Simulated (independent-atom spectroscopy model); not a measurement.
# Angle-resolved photoemission from 2.5 nm CdTe on GaN

Model calculation of the angle-resolved photoelectron peak ratio of a uniform film on a substrate, with effective attenuation lengths from TPP-2M inelastic mean free paths (nominal band gaps) corrected for elastic scattering by the single-scattering albedo, Dirac-Hartree-Slater cross sections, magic-angle geometry in the dipole approximation. Angles are from the surface normal. Film CdTe (5.25 g/cm³) on GaN (6.15 g/cm³), photon energy 1486.7 eV, peaks Te 3d5/2 (film) and Ga 2p3/2 (substrate).

Attenuation lengths: 1.60 nm for the film peak in the film, 0.820 nm for the substrate peak in the film and 0.707 nm in the substrate.

The ratio is R = R∞·[1 − exp(−d/(L_f cos θ))]/exp(−d/(L_s cos θ)), with L_f and L_s the first two lengths and R∞ = 0.5626 the ratio of the bulk signals, which holds the third.

```
emission angle (°)  film/substrate ratio
                 0                  9.38
                10                  9.90
                20                  11.7
                30                  15.9
                40                  26.2
                45                  37.4
                50                  59.0
                55                   107
```
